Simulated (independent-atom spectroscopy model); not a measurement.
Simulated ion backscattering from a thin film (Rutherford cross sections with L'Ecuyer screening, mean atomic weights, no energy loss or resonances); ideal resolution, and atoms about as light as the ion give no peak. Conditions: 2 MeV ⁷Li ions, scattering angle 150°.

Q: Every element of the compound shows at least one peak. Which elements are present, and in what ratio?

```
energy (keV)  relative intensity
         740                36.5
        1033                11.5
        1322               100.0
```

In this model the signal per atom, relative to the largest, is 0.182 for the peak at 740, 0.461 for the peak at 1033, 1.00 for the peak at 1322.

A: CaAl₈Cu₄. Assignments: 740 Al, 1033 Ca, 1322 Cu. Intensity over signal per atom gives Al 36.5/0.182 ≈ 200, Ca 11.5/0.461 ≈ 25, Cu 100.0/1.00 ≈ 100, in the ratio 8 : 1 : 4.
